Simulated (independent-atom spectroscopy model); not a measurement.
La₇Pd₃: ion backscattering

Material: La₇Pd₃, density 6.97 g/cm³ (from a DFT-relaxed cell). Calculated for a thin film: kinematic factor at the mean atomic weight, Rutherford cross section in the laboratory frame with L'Ecuyer screening, area = atoms × cross section. Energy loss, isotope splitting and nuclear resonances are left out, resolution is ideal, and atoms about as light as the ion give no peak.

Input settings:

```yaml
task: "rbs"
elements: ["La", "Pd"]
counts: [7, 3]
density: 6.97   # g/cm^3
ion: "He"
ion_energy: 1.5   # MeV
scattering_angle: 160   # deg
```

Conditions: 1.5 MeV ⁴He ions, scattering angle 160°.

```
energy (keV)  assignment  relative intensity  kinematic factor  cross section (b/sr)
        1296          Pd                28.0            0.8642                  5.11
        1341          La               100.0            0.8942                  7.83
```
